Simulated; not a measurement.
LiF:
```
LiF
1.0
    3.08134     0.00000     0.00000
   -1.54067     2.66852     0.00000
    0.00000     0.00000     4.78693
Li F
2 2
Direct
  0.33333   0.66667   0.38238
  0.66667   0.33333   0.88238
  0.33333   0.66667   0.99261
  0.66667   0.33333   0.49261
```

Relaxed with r²SCAN.

Task: Give charges and volumes of the independent atoms from Bader basins, DFT-r²SCAN with PAW potentials.

Result: 

```csv
atom,Bader charge (e),Bader volume (Å³)
Li1,+0.91,2.9
F3,-0.91,16.8
```

Space group P6_3mc (wurtzite). The first step of the workflow began from a Materials Project structure, measured or hypothetical; the Crystallography Open Database copy checked does not list it. It is not the phase usual at ambient conditions (space group No. 225). The r²SCAN relaxation kept the symmetry of its start; phonons on a q-mesh show no instability.

Potentials: the later of the program's two PAW sets.
